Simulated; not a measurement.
EuAl2Ge2 in space group P-3m1 (No. 164; Eu on 1a, Ge on 2d, Al on 2d), the unnamed program at the PBE level (PAW), all energies at zero smearing, with the estimated change up to a 700 eV cutoff added, with one set of potentials and settings (totals compare only within such a set). Cell of 5 atoms (1 Eu, 2 Ge, 2 Al): -18433.662 eV.

```
element                            reference phase  E (eV/atom)
-------  -----------------------------------------  -----------
Eu       Cmcm, 2 atoms in the cell, spin-polarised   -8766.4964
Ge                      Fd-3m, 2 atoms in the cell   -4294.9847
Al                      Fm-3m, 1 atoms in the cell    -537.5049
```

Formation energy per atom, worked out: (-18433.662 − 1×(-8766.4964) − 2×(-4294.9847) − 2×(-537.5049))/5 = -0.437 eV/atom (-42 kJ per mol of atoms), at 0 K, without zero-point energy or fitted corrections.

The workflow started from an entry of the Crystallography Open Database (COD, 293 K). Its standing as an ambient phase is unchecked. The cell was relaxed with PBE under the symmetry of its start; whether a distortion lowers the energy is not shown. The final state is ferromagnetic, chosen from 4 collinear starts compared on coarse meshes (ties went to the first, and starts can fall back to one state), not a proven ground state. The 4f shell is in the valence, and the state reached may lie above the lowest one. No Hubbard U is applied. The references are the lowest solids computed at this level, not always the standard phases. Spin–orbit coupling is left out wherever it is not named.

Potentials: the later of the program's two PAW sets.
